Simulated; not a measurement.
A starting guess for Mg$_{2}$Sn:

```yaml
crystal:
  lattice:
    - [0.00000, 3.36950, 3.36950]
    - [3.36950, 0.00000, 3.36950]
    - [3.36950, 3.36950, 0.00000]
  atoms:
    - { symbol: Sn, position: [0.00000, 0.00000, 0.00000] }
    - { symbol: Mg, position: [0.25000, 0.25000, 0.25000] }
    - { symbol: Mg, position: [0.75000, 0.75000, 0.75000] }
```

Q: What pressure does plane-wave PAW PBE find here?

A: 1.5 GPa.

Q: Cell and atoms are relaxed under the start's symmetry. What changes?

A: The volume grows by 3.5 % and the energy changes by -4 meV/atom; space group Fm-3m. Structure at the end of this relaxation, on a 9×9×9 k-mesh:
```yaml
crystal:
  lattice:
    - [0.00000, 3.40837, 3.40837]
    - [3.40837, 0.00000, 3.40837]
    - [3.40837, 3.40837, 0.00000]
  atoms:
    - { symbol: Sn, position: [0.00000, 0.00000, 0.00000] }
    - { symbol: Mg, position: [0.25000, 0.25000, 0.25000] }
    - { symbol: Mg, position: [0.75000, 0.75000, 0.75000] }
```

The cell was relaxed with PBE under the symmetry of its start; of distortions, only those at the zone centre were tested. Spin–orbit coupling is left out wherever it is not named.

Potentials: the later of the program's two PAW sets.
